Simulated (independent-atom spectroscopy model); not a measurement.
Calculated by the mixture rule from the Elam, Ravel and Sieber tables (narrow beam). Densities come from database cells, mostly DFT-relaxed, and some compounds are hypothetical. Photon energy 140.5 keV.

Question: Which material comes closest to a target of 0.75 for μ/ρ (cm²/g)?
A. SmNi₂B₂ (7.738 g/cm³)
B. SmMo₆Se₈ (7.157 g/cm³)
C. Li₂Fe₂Si₂O₇ (3.403 g/cm³)
D. CaIn₂Pt (8.477 g/cm³)
E. Nb₄NiSe₈ (6.615 g/cm³)
F. Rb₄CaSe₄O₁₄ (3.279 g/cm³)

Answer: A. The values are Li₂Fe₂Si₂O₇ 0.1684; Rb₄CaSe₄O₁₄ 0.2803; Nb₄NiSe₈ 0.3564; SmMo₆Se₈ 0.4812; SmNi₂B₂ 0.7360; CaIn₂Pt 1.246.
